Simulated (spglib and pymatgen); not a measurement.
Space group Pm-3n (No. 223); a = b = c = 4.6837 Å, α = β = γ = 90.00°

| atom | site | symmetry | x | y | z |
|---|---|---|---|---|---|
| V | 6c | -4m.2 | 0.0000 | 0.5000 | 0.2500 |
| Si | 2a | m-3. | 0.0000 | 0.0000 | 0.0000 |

**Question.** How many optical modes are there at Γ, of which symmetry, and which show in IR and Raman spectra?

**Answer.** Point group m-3m, 8 atoms in the primitive cell, 24 modes. Γ = A2g + Eg + T1g + T2g + 3T1u + 2T2u. Acoustic: T1u. IR active: 2T1u. Raman active: Eg + T2g. Silent: A2g + T1g + 2T2u. (Labels as in phonopy's character tables, standard setting.)

**Question.** State what symmetry allows for the dielectric, piezoelectric and elastic tensors.

**Answer.** 
```
Quantity                                                                               Result
------------------------  -------------------------------------------------------------------
Point group                                                                              m-3m
Centre of inversion                                                                       yes
Chiral (Sohncke) group                                                                     no
Spontaneous polarisation                                                            forbidden
Dielectric tensor                                       1 independent; non-zero ε11, ε22, ε33
Piezoelectric tensor                                                                 all zero
Elastic tensor            3 independent; non-zero C11, C12, C13, C22, C23, C33, C44, C55, C66
```

(Cartesian frame: a along x, b in the xy plane; Voigt indices.)

Structure: Materials Project mp-2567, relaxed with DFT. By spglib and pymatgen, symprec 0.01 Å.
